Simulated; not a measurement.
Data:

Relaxed hypothetical Ta2N (anti-CdI2 type):

```yaml
crystal:
  lattice:
    - [3.07488, 0.00000, 0.00000]
    - [-1.53744, 2.66292, 0.00000]
    - [0.00000, 0.00000, 4.85100]
  atoms:
    - { symbol: N, position: [0.00000, 0.00000, 0.00000] }
    - { symbol: Ta, position: [0.33333, 0.66667, 0.25616] }
    - { symbol: Ta, position: [0.66667, 0.33333, 0.74384] }
```

In this cell atom 1 (N, nearest neighbour Ta at 2.167 Å; its periodic images, 3.1 Å or more away, move with it) is moved by s along Cartesian [111], unit vector (0.577, 0.577, 0.577); all other atoms and the cell stay fixed.

These are PBE-D3(BJ) (plane waves to 420 eV, PAW, scalar-relativistic) values and carry that method's errors. k mesh 14×14×8 (Γ-centred), Fermi-Dirac smearing 0.05 eV. E stands for the smeared free energy. Left out: 4 of 11 points, with atoms too close for the PAW data. With partly filled bands, energies and forces of such displacements shift with the k mesh and the smearing. Spin-orbit coupling is left out, though Ta is heavy. Ta2N is run without spin polarisation. Ta2N was placed on the CdI2 prototype; in this space group it isn't among the measured cells at hand, so it is a hypothetical phase, unless it forms under other conditions. Ta2N was relaxed with its symmetry unable to fall. The zero of ΔE is the undisplaced structure.

The scan covers s from -0.390 to 0.390 Å in 7 points.

Task: Is the energy the same for equal positive and negative displacements?

Result: Even: the same for both signs. With its periodic images moving along, the atom's site symmetry in this cell is -3m..

Task: What is the force constant k = d²E/ds² of this move at s = 0?

Result: 14.6 eV/Å².

(A displaced cell: forces are minus the slopes of the energy, force constants its curvatures, and phonons follow from these.)
